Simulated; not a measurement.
CdTe (wurtzite, P6_3mc), PBEsol (plane waves, PAW). The conduction-band minimum lies at Γ, with 1 equivalent valley. Second derivatives d²E/dk² of the lowest band at one valley (eV·Å²), along Cartesian directions:

```tsv
direction	d²E/dk²
[100]	125.9
[010]	125.9
[001]	135.8
[110]	125.9
[101]	130.9
[011]	130.9
```

Task: Find the principal effective masses, the density-of-states mass and the conductivity mass.

Result: Off-diagonal terms follow from H_xy = H[110] − (H_xx + H_yy)/2, and m*/mₑ = 7.620 eV·Å² over each eigenvalue: 0.056, 0.061, 0.061. One valley's DOS mass (m₁m₂m₃)^(1/3) = 0.059, conductivity mass 3/(Σ 1/mᵢ) = 0.059 mₑ.

Task: What effective density of states Nc follows at 300 K for parabolic valleys?

Result: Nc = 2.509e19 × 1 × (0.059)^(3/2) ≈ 3.6e17 cm⁻³.

The first step of the workflow began from a Materials Project structure, measured or hypothetical; the Crystallography Open Database copy checked does not list it. It is not the phase usual at ambient conditions (space group No. 216). The PBEsol relaxation kept the symmetry of its start; whether a distortion lowers the energy is not shown. Scalar-relativistic: spin–orbit coupling is off unless named, which matters more the heavier the elements.

Potentials: the later of the program's two PAW sets.

Edges and masses are those of Kohn–Sham bands, whose gap is no quasiparticle gap.
